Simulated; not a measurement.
## How far is this AlB₂N₃ from the hull?

The calculation used DFT PBE, scalar-relativistic, plane waves, PAW. All cells share a 420 eV cutoff and Γ-centred k meshes spaced at most about 0.3 Å⁻¹ (2π included). No spin polarisation.

Formation energies are uncorrected and refer to the elements' standard structures at the same level (N₂ as a molecule).

These are static total energies at zero pressure. Weakly bound directions are ill-defined at this level, which has no dispersion term (BN P6_3/mmc).

The competitors are the elements and 6 reference phases of this chemical system (from databases or known types, among them AlBN2, AlN, B13N2, BN), relaxed at the same level; other known phases may be missing.

The candidate was reached from: Al and B ordered on zinc blende sites.

```cif
data_structure
_symmetry_space_group_name_H-M 'P3m1'
_symmetry_Int_Tables_number 156
_cell_length_a 2.7629
_cell_length_b 2.7629
_cell_length_c 6.8048
_cell_angle_alpha 90.000
_cell_angle_beta 90.000
_cell_angle_gamma 120.000
_cell_volume 44.99
loop_
_atom_site_label
_atom_site_type_symbol
_atom_site_symmetry_multiplicity
_atom_site_Wyckoff_symbol
_atom_site_fract_x
_atom_site_fract_y
_atom_site_fract_z
_atom_site_occupancy
Al1 Al 1 a 0.00000 0.00000 0.33498 1
B1 B 1 b 0.33333 0.66667 0.97990 1
B2 B 1 c 0.66667 0.33333 0.67468 1
N1 N 1 a 0.00000 0.00000 0.05666 1
N2 N 1 c 0.66667 0.33333 0.45048 1
N3 N 1 b 0.33333 0.66667 0.75331 1
```

Problem. Into what would it decompose?

Solution. Its formation energy is -0.895 eV/atom. The lowest competing mixture at this composition is this:

```csv
phase,space group,source,share of atoms,ΔE_f (eV/atom)
AlN,P6_3mc (No. 186),COD,0.3333,-1.368
BN,P6_3/mmc (No. 194),Materials Project,0.6667,-1.252
```

The mixture lies at -1.291 eV/atom, and the candidate lies 0.40 eV/atom above it. The candidate matches no cell in the subsets of the Crystallography Open Database and the Materials Project at hand. The margin is far too high for a likely synthesis.
